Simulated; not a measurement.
The relaxed structure here is a generated cell of Te2Mo: the first start was made by a random draw of sites in a space group, and the end was not matched to a known phase here, so it may be hypothetical. Known forms of Te2Mo include space group No. 194.

The end point of a relaxation of Te2Mo. Method: r2SCAN (plane waves to 500 eV, PAW, scalar-relativistic).

```xyz
3
Lattice="0.0000 3.3187 3.3187 3.3187 0.0000 3.3187 3.3187 3.3187 0.0000" Properties=species:S:1:pos:R:3 pbc="T T T"
Mo     0.0000     0.0000     0.0000
Te     1.6593     1.6593     1.6593
Te     4.9780     4.9780     4.9780
```

### Question
Find the space group and the Wyckoff positions (tolerance 0.01 Å).

### Answer
Space group Fm-3m (No. 225); a = b = c = 6.6373 Å, α = β = γ = 90.00°

| atom | site | symmetry | x | y | z |
|---|---|---|---|---|---|
| Mo | 4a | m-3m | 0.0000 | 0.0000 | 0.0000 |
| Te | 8c | -43m | 0.2500 | 0.2500 | 0.2500 |

This is the AFLOW prototype AB2_cF12_225_a_c (C1, as in CaF2).

### Question
Give the shortest distances between elements (the closest pairs, up to four, under 3.6 Å).

### Answer
Mo–Te 2.87 Å; Te–Te 3.32 Å.

| Item | Value |
|---|---|
| Volume per atom | 24.37 Å³ |
| Band gap | zero (metallic) |
| Density of states at the Fermi level | about 1.6 states/eV/atom (0.05 eV Fermi–Dirac broadening, 12×12×12 k-mesh) |

No spin polarisation in the result. A magnetic state may lie lower.

The run could not lose the symmetry of its start, so the end can be a saddle point.
